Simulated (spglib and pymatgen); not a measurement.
**MnF$_{2}$ in P4₂/mnm**

```cif
data_F4Mn2
_chemical_formula_sum 'Mn2 F4'
_space_group_name_H-M_alt 'P42/mnm'
_space_group_IT_number 136
_space_group_name_Hall '-P 4n 2n'
_cell_length_a 4.87306
_cell_length_b 4.87306
_cell_length_c 3.31043
_cell_angle_alpha 90.000
_cell_angle_beta 90.000
_cell_angle_gamma 90.000
loop_
_atom_site_label
_atom_site_type_symbol
_atom_site_symmetry_multiplicity
_atom_site_Wyckoff_symbol
_atom_site_fract_x
_atom_site_fract_y
_atom_site_fract_z
_atom_site_occupancy
Mn1 Mn 2 a 0.00000 0.00000 0.00000 1
F1 F 4 f 0.30483 0.30483 0.00000 1
```

Task: How many optical modes are there at Γ, of which symmetry, and which show in IR and Raman spectra?

Result: Point group 4/mmm, 6 atoms in the primitive cell, 18 modes. Γ = A1g + A2g + B1g + B2g + Eg + 2A2u + 2B1u + 4Eu. Acoustic: A2u + Eu. IR active: A2u + 3Eu. Raman active: A1g + B1g + B2g + Eg. Silent: A2g + 2B1u. (Labels as in phonopy's character tables, standard setting.)

The structure is the DFT-relaxed one (GGA, GGA+U or r2SCAN) of Materials Project entry mp-560902. Analysis: spglib and pymatgen, 0.01 Å.
